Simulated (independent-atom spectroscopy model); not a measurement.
Sb₂O₃: photoelectron survey

Material: Sb₂O₃, density 5.833 g/cm³ (from a DFT-relaxed cell). Simulated survey. Each area is atoms × Dirac-Hartree-Slater cross section × dipole angular factor (unpolarised light) × TPP-2M mean free path, with flat transmission and tabulated elemental binding energies, so there are no chemical shifts. The TPP-2M gap parameter is set to 0, which shortens the paths if the solid is an insulator. Listed are full shells bound by more than 14 eV, with kinetic energy above 150 eV and area above 1 % of the strongest (a doublet is listed only if both partners pass the cuts on binding and kinetic energy, and then whole if its stronger partner passes 1 %); Auger lines and the 2s levels of N, O and F are left out, and shallow levels are bands in real solids.

Input settings:

```yaml
task: "xps"
elements: ["Sb", "O"]
counts: [2, 3]
density: 5.833   # g/cm^3
photon_energy: 1486.7   # eV
source_analyser_angle: 90   # deg
valence_electrons: 28
tpp_gap_parameter: 0.0   # eV
```

Conditions: photon energy 1486.7 eV, 90° between source and analyser.

Peaks as binding energy (eV) (assignment, relative intensity): 32.1 (Sb 4d5/2, 16.1), 33.3 (Sb 4d3/2, 11.2), 95.6 (Sb 4p, 26.0), 153.2 (Sb 4s, 7.8), 528.2 (Sb 3d5/2, 100.0), 532.0 (O 1s, 31.2), 537.5 (Sb 3d3/2, 68.7), 766.4 (Sb 3p3/2, 53.1), 812.7 (Sb 3p1/2, 24.4), 940.0 (Sb 3s, 16.3).

Question: How do the shares of the listed intensity compare with the atomic fractions?

Answer: Sb: 91.2 % of the intensity, 40.0 % of the atoms; O: 8.8 % of the intensity, 60.0 % of the atoms. Subshell cross sections and mean free paths differ from peak to peak.
